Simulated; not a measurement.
The start is a generated cell, Ge placed in the lonsdaleite structure type. A full variable-cell relaxation at zero pressure is run with PBEsol (plane waves to 420 eV, PAW, scalar-relativistic). First-step values are on the input's coarse k-mesh.

Input (later rounds restart from its end on a renewed k-mesh):
Input:
```yaml
crystal:
  lattice:
    - [3.927971, 0, 0]
    - [-1.9639855, 3.4017227, 0]
    - [0, 0, 6.551317]
  atoms:
    - { symbol: Ge, position: [0.33333333, 0.66666667, 0.05995] }
    - { symbol: Ge, position: [0.66666667, 0.33333333, 0.55995] }
    - { symbol: Ge, position: [0.66666667, 0.33333333, 0.94005] }
    - { symbol: Ge, position: [0.33333333, 0.66666667, 0.44005] }
basis: { ecutwfc: 420, ecutrho_ratio: 4, xc_grid: 2, fft_grid_basis: typed }
kpoints: { mp_grid: { grid: [7, 7, 4] } }
hamiltonian:
  xc: pbesol
  dispersion: none
  pseudopotentials: { paw: { folder: ./paw }, kind: paw }
scf: { occupations: { method: fermi_dirac, width: 0.05 } }
relax: { f_tol: 0.01, max_steps: 100, cell: { stress_tol: 0.02 } }
output: { forces: true, stress: true }
```

How large is the pressure on the unrelaxed cell, and of which sign?

+3 GPa (positive: the cell is compressed).

Which atoms feel the largest initial force, and how large is it?

About 0.5 eV/Å, on Ge1, Ge2, Ge3, Ge4 (atoms numbered as listed).

By how much does the energy per atom fall from start to end?

0.02 eV/atom.

How does the volume per atom move from start to end?

+4.3 %, from 21.88 to 22.82 Å³/atom.

Give the final cell and atomic positions.


```cif
data_Ge4
_chemical_formula_sum 'Ge4'
_space_group_name_H-M_alt 'P63/mmc'
_space_group_IT_number 194
_space_group_name_Hall '-P 6c 2c'
_cell_length_a 3.99832
_cell_length_b 3.99832
_cell_length_c 6.59283
_cell_angle_alpha 90.000
_cell_angle_beta 90.000
_cell_angle_gamma 120.000
loop_
_atom_site_label
_atom_site_type_symbol
_atom_site_symmetry_multiplicity
_atom_site_Wyckoff_symbol
_atom_site_fract_x
_atom_site_fract_y
_atom_site_fract_z
_atom_site_occupancy
Ge1 Ge 4 f 0.33333 0.66667 0.06285 1
```

The space group stays P6₃/mmc (No. 194) (the run could not lower it); the end is AFLOW prototype A_hP4_194_f (as in C), with 4 atoms in the primitive cell. Final values are on a 10×10×5 k-mesh of the relaxed cell. No spin polarisation in the result.

The run could not lose the symmetry of its start; a randomly shaken copy of 8 atoms returns to this structure.

The relaxed structure here is a generated cell of Ge: the first start was made by placing the elements on the sites of a structure type, and the end was not matched to a known phase here, so it may be hypothetical. Known forms of Ge include space group No. 227.
